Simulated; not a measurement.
Formation energies at 0 K from the unnamed program at the PBE level (PAW), against the elements in the same set-up, with no fitted corrections:

```csv
phase,ΔH_f (eV/atom)
"Hf3Ge, Fm-3m (Ge on 4a, Hf on 4b, Hf on 8c)",0.013
"Hf2Ge, I4/mcm (Hf on 8h, Ge on 4a)",-0.650
```

Is HfGe2, Cmcm (Hf on 4c, Ge on 4c, Ge on 4c) stable against these phases and the elements? Estimate its formation energy too.

Its ΔH_f is -0.467 eV/atom. The lowest competing mixture is 0.50 Ge + 0.50 Hf2Ge (fractions of atoms) at -0.325 eV/atom, so it lies 142 meV/atom below it and is stable within this set. The full set behind this holds at least three quarters of the ordered compounds of these elements in the selection from the Crystallography Open Database that was checked; others could change the result.

Constructed cells (a structure type filled with these elements, in neither database checked): Hf3Ge, Fm-3m (Ge on 4a, Hf on 4b, Hf on 8c). Standing as an ambient phase not checked: HfGe2, Cmcm (Hf on 4c, Ge on 4c, Ge on 4c); Hf2Ge, I4/mcm (Hf on 8h, Ge on 4a). All cells were relaxed under the symmetry of their starts (and spin orders); stability against distortions was not tested throughout. Rows with no word on spin ran without spin polarisation. Scalar-relativistic: spin–orbit coupling is off unless named, which matters more the heavier the elements.

Potentials: the later of the program's two PAW sets.

Formation energies count from the lowest solids of the elements computed at the same level, not from gases.
